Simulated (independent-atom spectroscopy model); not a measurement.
**Ion backscattering of EuMg₂Sb₂**

Material: EuMg₂Sb₂, density 5.002 g/cm³ (from a cell in the Crystallography Open Database). Simulated ion backscattering from a thin film (Rutherford cross sections with L'Ecuyer screening, mean atomic weights, no energy loss or resonances); ideal resolution, and atoms about as light as the ion give no peak.

Input settings:

```yaml
task: "rbs"
elements: ["Eu", "Mg", "Sb"]
counts: [1, 2, 2]
density: 5.002   # g/cm^3
ion: "He"
ion_energy: 2.0   # MeV
scattering_angle: 170   # deg
```

Conditions: 2 MeV ⁴He ions, scattering angle 170°.

```
energy (keV)  assignment  relative intensity  kinematic factor  cross section (b/sr)
        1034          Mg                 5.3            0.5170                 0.179
        1755          Sb               100.0            0.8776                  3.38
        1801          Eu                76.1            0.9007                  5.15
```
